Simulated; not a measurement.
Input:

Input:
```yaml
crystal:
  lattice:
    - [4.5618, 0.0, 0.0]
    - [0.0, 4.5618, 0.0]
    - [0.0, 0.0, 3.0205]
  atoms:
    - { symbol: Mg, position: [0.0, 0.0, 0.0] }
    - { symbol: Mg, position: [0.5, 0.5, 0.5] }
    - { symbol: H, position: [0.3051, 0.3051, 0.0] }
    - { symbol: H, position: [0.1949, 0.8051, 0.5] }
    - { symbol: H, position: [0.6949, 0.6949, 0.0] }
    - { symbol: H, position: [0.8051, 0.1949, 0.5] }
kpoints:
  mp_grid: { grid: [5, 5, 8] }
basis: { xc_grid: 2 }
hamiltonian:
  xc: pbe
  pseudopotentials: { kind: paw }
scf:
  occupations: { method: gaussian, width: 0.05 }
relax:
  f_tol: 0.02
  max_steps: 150
  cell: {}
output: { eigenvalues: true }
```

Output (shortened):

```
Pseudopotential: Mg, paw, valence charge 10
Pseudopotential: H, paw, valence charge 1
Functional definition: PBE
Crystal: 6 atoms, lattice volume = 62.857 Å³
Basis set: ecut = 420 eV, 1219 PW (Γ), exchange–correlation on 64×64×48 points (8 copies of the dense FFT grid, shifted against one another)
Bands: 18, of which v1, the nominal top of the filled ones, is band 12 counted from 1 (11 counted from 0)
Symmetry: 16 space group operations
Space group: P42/mnm (ITA 136), of the structure as read, at distance tolerance 4.0e-5 Å
k-points: 30 of 200
SCF iter   1: F=—  HF=-3912.181518 eV  |F-HF|=—  |Δ(HF+E_count)|=         —  Δρ=4.87e-4  dr2=7.39e-5  ethr=1.77e-3  ⟨swp⟩=5.8  Hψ=2674  notcnv=0
preconditioner: auto → none
SCF iter   2: F=—  HF=-3912.180988 eV  |F-HF|=—  |Δ(HF+E_count)|=   5.31e-4  Δρ=2.44e-4  dr2=1.22e-5  ethr=3.08e-7  ⟨swp⟩=2.5  Hψ=1164  notcnv=0
SCF iter   3: F=—  HF=-3912.181026 eV  |F-HF|=—  |Δ(HF+E_count)|=   3.84e-5  Δρ=1.12e-4  dr2=2.48e-6  ethr=5.10e-8  ⟨swp⟩=2.0  Hψ=808  notcnv=0
iter 4 did not close the SCF: its close was put off for the readings that it lacked (scf_convergence_deferred on its scf_iter line)
SCF iter   4: F=-3912.181048 eV  HF=-3912.181048 eV  |F-HF|=1.30e-7  |Δ(HF+E_count)|=   2.16e-5  Δρ=1.90e-5  dr2=8.60e-8  ethr=1.03e-8  ⟨swp⟩=2.0  Hψ=850  notcnv=0
iter 5 did not close the SCF: its close was put off for the readings that it lacked (scf_convergence_deferred on its scf_iter line)
SCF iter   5: F=-3912.181048 eV  HF=-3912.181048 eV  |F-HF|=3.37e-11  |Δ(HF+E_count)|=   1.85e-7  Δρ=2.08e-6  dr2=1.20e-9  ethr=3.58e-10  ⟨swp⟩=2.0  Hψ=850  notcnv=0
SCF iter   6: F=-3912.181048 eV  HF=-3912.181048 eV  |F-HF|=8.37e-11  |Δ(HF+E_count)|=  7.03e-10  Δρ=5.15e-7  dr2=6.22e-11  ethr=4.99e-12  ⟨swp⟩=3.8  Hψ=1953  notcnv=0
SCF 1 converged in 6 iterations: F = -3912.181048 eV  dr2 = 6.22e-11
relax step   1: F+E_penalty+E_count = -3912.18104781 eV  Δ(F+E_penalty+E_count) = +0.000e0 eV  max|allowed force component| = 1.509e-2 eV/Å  Δτ_max = 0.0000 Å  P = -0.986 GPa  Ω = 62.857 Å³  (6 SCF iters, dr2 threshold 1.00e-7 eV, accepted)
Crystal: 6 atoms, lattice volume = 61.440 Å³
Basis set: ecut = 420 eV, 1187 PW (Γ), exchange–correlation on 64×64×48 points (8 copies of the dense FFT grid, shifted against one another)
iter 1 solved again at ethr=9.21e-6 eV; its pass at ethr=3.10e-3 eV (dr2=2.21e-3 eV) is discarded
SCF iter   1: F=—  HF=-3912.187222 eV  |F-HF|=—  |Δ(HF+E_count)|=         —  Δρ=2.05e-3  dr2=2.21e-3  ethr=9.21e-6  ⟨swp⟩=1.1  Hψ=3154  notcnv=0
preconditioner: auto → none
SCF iter   2: F=—  HF=-3912.186729 eV  |F-HF|=—  |Δ(HF+E_count)|=   4.93e-4  Δρ=7.42e-4  dr2=3.10e-4  ethr=9.21e-6  ⟨swp⟩=1.0  Hψ=540  notcnv=0
SCF iter   3: F=—  HF=-3912.186663 eV  |F-HF|=—  |Δ(HF+E_count)|=   6.67e-5  Δρ=7.06e-5  dr2=2.00e-6  ethr=1.29e-6  ⟨swp⟩=2.0  Hψ=660  notcnv=0
SCF iter   4: F=-3912.186665 eV  HF=-3912.186665 eV  |F-HF|=3.65e-8  |Δ(HF+E_count)|=   1.96e-6  Δρ=1.06e-5  dr2=3.35e-8  ethr=2.50e-9  ⟨swp⟩=6.2  Hψ=2337  notcnv=0
SCF 2 converged in 4 iterations: F = -3912.186665 eV  dr2 = 3.35e-8
relax step   2: F+E_penalty+E_count = -3912.18666468 eV  Δ(F+E_penalty+E_count) = -5.617e-3 eV  max|allowed force component| = 1.213e-3 eV/Å  Δτ_max = 0.0046 Å  P = +0.086 GPa  Ω = 61.440 Å³  energy of the carried Pulay correction = +1.069e-3 eV  (4 SCF …
Crystal: 6 atoms, lattice volume = 61.474 Å³
iter 1 solved again at ethr=5.10e-8 eV; its pass at ethr=3.10e-3 eV (dr2=1.22e-5 eV) is discarded
SCF iter   1: F=—  HF=-3912.186769 eV  |F-HF|=—  |Δ(HF+E_count)|=         —  Δρ=1.70e-4  dr2=1.14e-5  ethr=5.10e-8  ⟨swp⟩=2.1  Hψ=3067  notcnv=0
preconditioner: auto → none
SCF iter   2: F=—  HF=-3912.186753 eV  |F-HF|=—  |Δ(HF+E_count)|=   1.64e-5  Δρ=8.17e-5  dr2=2.59e-6  ethr=4.76e-8  ⟨swp⟩=1.0  Hψ=540  notcnv=0
SCF iter   3: F=-3912.186754 eV  HF=-3912.186754 eV  |F-HF|=4.69e-9  |Δ(HF+E_count)|=   1.14e-6  Δρ=5.56e-6  dr2=1.22e-8  ethr=8.40e-10  ⟨swp⟩=3.8  Hψ=2216  notcnv=0
SCF 3 converged in 3 iterations: F = -3912.186754 eV  dr2 = 1.22e-8
relax step   3: F+E_penalty+E_count = -3912.18675387 eV  Δ(F+E_penalty+E_count) = -8.918e-5 eV  max|allowed force component| = 6.418e-3 eV/Å  Δτ_max = 0.0017 Å  P = +0.019 GPa  Ω = 61.474 Å³  energy of the carried Pulay correction = +1.049e-3 eV  (3 SCF …
Crystal: 6 atoms, lattice volume = 61.474 Å³
iter 1 solved again at ethr=3.45e-8 eV; its pass at ethr=3.10e-3 eV (dr2=8.27e-6 eV) is discarded
SCF iter   1: F=—  HF=-3912.185786 eV  |F-HF|=—  |Δ(HF+E_count)|=         —  Δρ=6.17e-5  dr2=2.61e-7  ethr=3.45e-8  ⟨swp⟩=3.3  Hψ=4043  notcnv=0
preconditioner: auto → none
SCF iter   2: F=—  HF=-3912.185769 eV  |F-HF|=—  |Δ(HF+E_count)|=   1.71e-5  Δρ=3.08e-5  dr2=5.72e-8  ethr=1.09e-9  ⟨swp⟩=2.2  Hψ=695  notcnv=0
SCF iter   3: F=—  HF=-3912.185770 eV  |F-HF|=—  |Δ(HF+E_count)|=   5.53e-7  Δρ=2.39e-6  dr2=3.96e-10  ethr=2.38e-10  ⟨swp⟩=2.0  Hψ=660  notcnv=0
SCF iter   4: F=-3912.185770 eV  HF=-3912.185770 eV  |F-HF|=1.82e-11  |Δ(HF+E_count)|=   4.21e-9  Δρ=1.08e-7  dr2=2.48e-12  ethr=1.00e-12  ⟨swp⟩=4.7  Hψ=1827  notcnv=0
SCF 4 converged in 4 iterations: F = -3912.185770 eV  dr2 = 2.48e-12
relax step   4: F+E_penalty+E_count = -3912.18576961 eV  Δ(F+E_penalty+E_count) = +9.843e-4 eV  max|allowed force component| = 6.396e-3 eV/Å  Δτ_max = 0.0000 Å  P = +0.008 GPa  Ω = 61.474 Å³  stress off target by 9.31e-3 GPa  SCF on the basis re-selected at …
basis re-selected at this cell: Δ(F+E_penalty+E_count) = +9.843e-4 eV, ΔP = -0.011 GPa vs the last step
the relaxation is at rest under the 16 symmetry operations that the run kept from its start: a minimum is not shown …
SCF converged after 4 iterations
Stability not checked: this state was not tested for a lower state beside it, because too few of the mixer's solves of this state at the end of the SCF gave a …
Free energy (F): -3912.185770 eV
Harris-Foulkes:  -3912.185770 eV  (|F-HF|=1.82e-11)
Internal energy: -3912.185770 eV  (E = F + TS)
E sigma→0 (E₀):  -3912.185770 eV
Fermi energy:    3.634565 eV
--- Per-component energies (eV) ---
  E_band       = -752.583694
  E_kinetic    = 207.873618
  E_local      = -3452.771272  (includes V_loc(G=0)·N_el)
  E_nonlocal   = 195.977257
  E_hartree    = 1238.599329
  E_xc         = -95.045333
  E_vxc        = -122.665410  (∫ρ·V_xc dr)
  E_paw        = -586.654996  (= ΣΔE_a)
  E_vpaw       = -58.191235  (= ΣTr[D̂ρ^β])
  E_aug_tail   = -0.005282  (compensation charges beyond the density's cutoff)
  E_ewald      = -1420.159090
  E_smearing   =  0.000000  (= −TS)
  E_closure    =  0.000000  (closes the sum)
  Σ components = -3912.185770   (vs F -3912.185770, Δ=0.00e0)
  [band-id]    e_kinetic+e_local+e_nonlocal+2·e_hartree+e_vxc+e_vpaw+e_augmentation_tail = -752.583666   (vs E_band -752.583694, Δ=2.73e-5)
--- Forces (eV/Å), atoms counted from 1 ---
  atom   1  Mg     0.00000000     0.00000000     0.00000000
  atom   2  Mg     0.00000000     0.00000000     0.00000000
  atom   3  H     -0.00639611    -0.00639611     0.00000000
  atom   4  H      0.00639611    -0.00639611     0.00000000
  atom   5  H      0.00639611     0.00639611     0.00000000
  atom   6  H     -0.00639611     0.00639611     0.00000000
  max |Σ_I F_I| component: 8.67e-19 eV/Å
--- Stress (GPa, compression-positive) ---
        0.007046       0.000000       0.000000
        0.000000       0.007046       0.000000
        0.000000       0.000000       0.009312
  P = ⅓ Tr σ = 0.0078 GPa (0.078 kbar)
--- Band table (eV; the first three rows and the last of 30) ---
  k-point 0: bands = ["-71.7845", "-71.7836", "-38.5521", "-38.5521", "-38.5327", "-38.5327", "-38.5133", "-38.5108", "-4.6130", "0.3611", "0.3611", "1.3547", "6.5414", "6.8307", "10.9440", "10.9440", "12.7639", "13.1056"]
  k-point 1: bands = ["-71.7841", "-71.7833", "-38.5514", "-38.5514", "-38.5324", "-38.5324", "-38.5182", "-38.5159", "-4.3781", "0.5156", "0.5156", "1.3582", "6.7991", "6.9232", "10.6659", "11.0773", "11.0773", "12.5496"]
  k-point 2: bands = ["-71.7832", "-71.7825", "-38.5496", "-38.5496", "-38.5318", "-38.5318", "-38.5299", "-38.5282", "-3.6868", "0.9373", "0.9373", "1.1343", "6.9347", "7.5717", "9.3756", "10.7999", "10.7999", "11.5038"]
  k-point 29: bands = ["-71.7817", "-71.7817", "-38.5479", "-38.5472", "-38.5461", "-38.5452", "-38.5310", "-38.5308", "-0.2020", "-0.1328", "0.8179", "0.9416", "5.5246", "6.0938", "6.1338", "6.6299", "13.2766", "14.3481"]
--- Relaxed structure (3 steps of the walk, 3 accepted, 1 SCFs on fresh bases) ---
  F+E_penalty+E_count = -3912.18576961 eV   max|allowed force component| = 6.396e-3 eV/Å   (the final SCF, on the basis selected at the relaxed cell)
  cell:  # Å, volume = 61.4738 Å³
    - [4.516803166661268, 0.0, 0.0]
    - [0.0, 4.516803166661268, 0.0]
    - [0.0, 0.0, 3.013198865932182]
  atoms:
    - { symbol: Mg, position: [0.0, 0.0, 0.0] }
    - { symbol: Mg, position: [0.49999999999999994, 0.49999999999999994, 0.5] }
    - { symbol: H, position: [0.30464892800923404, 0.30464892800923404, 0.0] }
    - { symbol: H, position: [0.1953510719907659, 0.8046489280092339, 0.5] }
    - { symbol: H, position: [0.6953510719907658, 0.6953510719907658, 0.0] }
    - { symbol: H, position: [0.8046489280092339, 0.1953510719907659, 0.5] }
```

Cost: very roughly 8 core-seconds on shared cores.

Space group P4_2/mnm (rutile). The PBE relaxation kept the symmetry of its start.

Potentials: the later of the program's two PAW sets.

The program is a plane-wave DFT code.
